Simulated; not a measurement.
The computed numbers are results of r²SCAN, scalar-relativistic (collinear spin) in a plane-wave PAW code at 500 eV, 10×10×10 k-mesh, Gaussian smearing of 0.05 eV; PAW files: the program's generated set soft_2.

The calculation on XMn, where X is one element, gave:

```yaml
Space_group: Pm-3m (No. 221)
Conventional_cell: a = 3.457 Å, b = 3.457 Å, c = 3.457 Å, α = 90.00°, β = 90.00°, γ = 90.00°
Volume: 20.66 Å³/atom
Band_gap: zero (metallic)
Density_of_states_at_the_Fermi_level: 1.9 states/(eV·atom)
Magnetic_state: ferrimagnetic
Site_spin_moments: X -0.88; Mn 3.44 μB
Spin_moment_of_the_cell: 2.06 μB
Bader_charges: X 0.51; Mn -0.51 e
f_electrons_orthogonalised_atomic_orbitals: X 1.60
Formation_energy_from_the_elements_0_K_uncorrected: 0.25 eV/atom (unstable against the elements)
```

Sites: X on 1a, Mn on 1b.

**Question.** Which element is X?
A. Ra
B. Pa
C. Th
D. Bi

**Answer.** B. X is Pa, so the compound is PaMn.

The cell came from substitution into a structure type; no database entry of this phase was matched, which doesn't show that none exists.

The equation of state at this level isn't smooth, a sign that the magnetic state shifts with volume and isn't converged in the mesh. These numbers lack spin–orbit coupling. The run wasn't fully tested for a lower electronic state. Site moments are of spin, integrated over atomic spheres.

Run times: 6 of the runs behind this (inputs of 2 atoms) took 32 to 39 s of wall time each (median 33 s), on 2 threads (processor not recorded). The program was a development build.
